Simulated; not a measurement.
**How far is this SnGe5 from the hull?**

The calculation used an electronic-structure code, DFT PBE, scalar-relativistic, plane waves, PAW. All cells share a 420 eV cutoff and Γ-centred k meshes spaced at most about 0.3 Å⁻¹ (about 0.25 or finer for metals, 2π included). No spin polarisation.

The zero of energy is the elements' standard structures at the same level; no fitted shifts are applied. The references include grey tin.

These are static total energies at zero pressure.

The competitors are the elements and 3 reference phases of this chemical system (from databases or known types: Sn3Ge, SnGe, SnGe2), relaxed at the same level; other known phases may be missing.

The candidate was reached from: Sn and Ge ordered on fcc sites.

```
Sn Ge
1.0
     3.40126    0.00000    0.00000
     0.00000    3.40126    0.00000
     0.00000    0.00000   10.67188
Sn Ge
1 5
Cartesian
  0.0000 0.0000 0.0000
  1.7006 1.7006 2.0947
  0.0000 0.0000 3.6221
  1.7006 1.7006 5.3359
  0.0000 0.0000 7.0498
  1.7006 1.7006 8.5772
```

Task: Is it stable, and against what?

Result: Not stable. Its formation energy is 0.290 eV/atom. The lowest competing mixture at this composition is this:

| phase | space group | source | share of atoms | ΔE_f (eV/atom) |
| --- | --- | --- | --- | --- |
| Sn | - | element | 0.1667 | 0.000 |
| Ge | - | element | 0.8333 | -0.0032 |

The lowest database cell of Ge (-0.0032) lies slightly below the reference, hence the non-zero entry.

The mixture lies at -0.003 eV/atom, and the candidate lies 0.29 eV/atom above it. The candidate matches no cell in the subsets of the Crystallography Open Database and the Materials Project at hand. A phase this far over the hull is unlikely to be made.
